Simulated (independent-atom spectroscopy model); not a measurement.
# Sr₂NdCu₃Pb₂O₈: X-ray fluorescence

Material: Sr₂NdCu₃Pb₂O₈, density 7.281 g/cm³ (from a DFT-relaxed cell). Calculated with the Sherman equation for a thick sample under monochromatic light: primary fluorescence only, ideal detector. Only a fixed set of main lines is modelled (Kα, Kβ; from Sc Lℓ, Lη, Lα, Lβ1-4,6,15, Lγ1-3; from Gd Mα and Mβ, which are rough), and Siegbahn partners within 80 eV are merged at their weighted mean. Lines under 1 keV or 0.3 % are left out.

Input settings:

```yaml
task: "xrf"
elements: ["Sr", "Nd", "Cu", "Pb", "O"]
counts: [2, 1, 3, 2, 8]
density: 7.281   # g/cm^3
photon_energy: 59.54   # keV
incidence_angle: 45   # deg
take_off_angle: 45   # deg
```

Conditions: 59.54 keV photons, incidence 45°, take-off 45° from the surface.

| energy (keV) | assignment | relative intensity | depth (μm) |
| --- | --- | --- | --- |
| 5.228 | Nd Lα1,2 | 0.55 | 2.5 |
| 5.722 | Nd Lβ1 | 0.36 | 3.1 |
| 8.041 | Cu Kα1,2 | 1.4 | 5.4 |
| 10.450 | Pb Lα2 | 0.52 | 7.9 |
| 10.551 | Pb Lα1 | 4.6 | 8.1 |
| 12.307 | Pb Lβ4 | 0.81 | 12 |
| 12.614 | Pb Lβ1 | 4.4 | 13 |
| 12.620 | Pb Lβ2,15 | 1.5 | 13 |
| 12.794 | Pb Lβ3 | 0.98 | 13 |
| 14.142 | Sr Kα1,2 | 8.0 | 11 |
| 14.765 | Pb Lγ1 | 0.88 | 12 |
| 15.832 | Sr Kβ1,3 | 1.4 | 12 |
| 36.847 | Nd Kα2 | 53.5 | 63 |
| 37.361 | Nd Kα1 | 100.0 | 64 |
| 42.166 | Nd Kβ3 | 12.8 | 80 |
| 42.272 | Nd Kβ1 | 24.9 | 80 |
| 43.338 | Nd Kβ2 | 8.7 | 84 |

The depth is the 1/e sampling depth of each line in this geometry.

No peak is listed for O: its lines are not excited, lie outside the range or fall under the cut.
